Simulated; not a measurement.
Data:

ZrSiS (space group P4/nmm)

```yaml
crystal:
  lattice:
    - [6.99600, 0.00000, 0.00000]
    - [3.49800, 3.49800, 0.00000]
    - [0.00000, 0.00000, 7.97281]
  atoms:
    - { symbol: Zr, position: [0.75000, 0.50000, 0.72860] }
    - { symbol: Zr, position: [0.25000, 0.50000, 0.72860] }
    - { symbol: Zr, position: [0.25000, 0.00000, 0.27140] }
    - { symbol: Zr, position: [0.75000, 0.00000, 0.27140] }
    - { symbol: Si, position: [0.00000, 0.00000, 0.00000] }
    - { symbol: Si, position: [0.50000, 0.00000, 0.00000] }
    - { symbol: Si, position: [0.00000, 0.50000, 0.00000] }
    - { symbol: Si, position: [0.50000, 0.50000, 0.00000] }
    - { symbol: S, position: [0.25000, 0.00000, 0.62028] }
    - { symbol: S, position: [0.75000, 0.00000, 0.62028] }
    - { symbol: S, position: [0.75000, 0.50000, 0.37972] }
    - { symbol: S, position: [0.25000, 0.50000, 0.37972] }
```

A phonon eigenvector at M = (0.5, 0.5, 0.0) is frozen into this cell: atom i moves by Q times the vector below, so Q is the largest atomic displacement, in Å. The cell is held. It is one choice among 2 degenerate patterns. (q is in reciprocal vectors of the primitive cell; the cell shown is doubled to hold the pattern.)

```tsv
atom	x	y	z
Zr1	0.999	-0.049	0.000
Zr2	-0.999	0.049	0.000
Zr3	0.049	-0.999	0.000
Zr4	-0.049	0.999	0.000
Si5	0.000	0.000	0.022
Si6	0.000	0.000	-0.022
Si7	0.000	0.000	0.444
Si8	0.000	0.000	-0.444
S9	0.041	-0.832	0.000
S10	-0.041	0.832	0.000
S11	0.832	-0.041	0.000
S12	-0.832	0.041	0.000
```

Calculation: LDA (plane waves to 420 eV, PAW, scalar-relativistic). k mesh 13×13×6 (Γ-centred), Fermi-Dirac smearing 0.05 eV. The energy includes the smearing's −TS. With partly filled bands, energies and forces of such displacements shift with the k mesh and the smearing. ZrSiS is run without spin polarisation. ZrSiS was relaxed with its symmetry unable to fall. The zero of ΔE is the undisplaced structure.

The scan covers Q from -0.180 to 0.180 Å in 13 points.

Which space group does the distorted structure have?

P2_12_12 (No. 18), lowered from P4/nmm.

What is the energy change at Q = 0.180 Å?

776 meV/cell.

What harmonic wavenumber does the curvature at Q = 0 give?

167 cm⁻¹.

(For displaced atoms, the force is minus the slope of the energy, and its curvature is a force constant, which sets phonon frequencies.)
